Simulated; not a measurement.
Values for one crystal, relaxed and computed with DFT-PBEsol with PAW potentials; other levels are named.

- Volume per atom = 16.47 Å³
- Electronic character = metallic (no gap)
- Poisson's ratio = 0.28
- Pressure derivative B′ = 3.5
- Elastic constants (relaxed ions, GPa) = C11 = 204, C12 = 90.6, C13 = 57.9, C33 = 257, C44 = 54.2
- Young's modulus = 159 GPa
- Hill bulk and shear moduli = 120 and 62.1 GPa

Problem. Which of these materials gives this?
(A) Zr, P6/mmm (Zr on 1a, Zr on 2d)
(B) Sn, hcp (Mg type)
(C) Ti, P6/mmm (Ti on 1a, Ti on 2d)
(D) Nb, P6/mmm (Nb on 1a, Nb on 2d)

Solution. C, Ti, P6/mmm (Ti on 1a, Ti on 2d)

This is a known high-pressure phase of the composition, computed here at zero pressure and temperature. The PBEsol relaxation kept the symmetry of its start; of distortions, only those at the zone centre were tested. No spin polarisation was allowed. As this level gives no gap, shear constants depend on the k-mesh and smearing (Fermi–Dirac, 0.1 eV here).

Potentials: the earlier of the program's two PAW sets. The files were generated under PBE; for other functionals the program regenerates the frozen cores, and for LDA and PBEsol the local potential too.
